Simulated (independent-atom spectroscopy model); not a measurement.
## X-ray reflectivity of GaN / SiO₂

Calculated: specular X-ray reflectivity by Parratt recursion with Névot-Croce roughness and Henke factors; no beam divergence or background; θ is the grazing angle of incidence, not 2θ. Photon energy 8047.8 eV; layers from the top.

```
layer  density (g/cm³)  thickness (nm)  roughness of its top (nm)
  GaN             6.04            1.68                       0.56
 SiO₂              2.2       substrate                       0.36
```

(θ (°), log₁₀ R): (0.100, -0.01), (0.150, -0.01), (0.200, -0.03), (0.250, -0.78), (0.300, -1.18), (0.350, -1.43), (0.400, -1.63), (0.450, -1.79), (0.500, -1.94), (0.550, -2.06), (0.600, -2.18), (0.650, -2.28), (0.700, -2.39), (0.750, -2.48), (0.800, -2.58), (0.850, -2.67), (0.900, -2.76), (0.950, -2.85), (1.000, -2.94), (1.050, -3.03), (1.100, -3.12), (1.150, -3.21), (1.200, -3.30), (1.250, -3.39), (1.300, -3.48), (1.350, -3.57), (1.400, -3.67), (1.450, -3.76), (1.500, -3.86), (1.550, -3.96), (1.600, -4.06), (1.650, -4.17), (1.700, -4.27), (1.750, -4.38), (1.800, -4.50), (1.850, -4.62), (1.900, -4.74), (1.950, -4.86), (2.000, -4.99), (2.050, -5.12)

The reflectivity stays below one half from 0.25° on. Away from its ends the grid shows no minima deeper than 0.02 in log₁₀ R, and log₁₀ R is -5.1 at 2.05°.
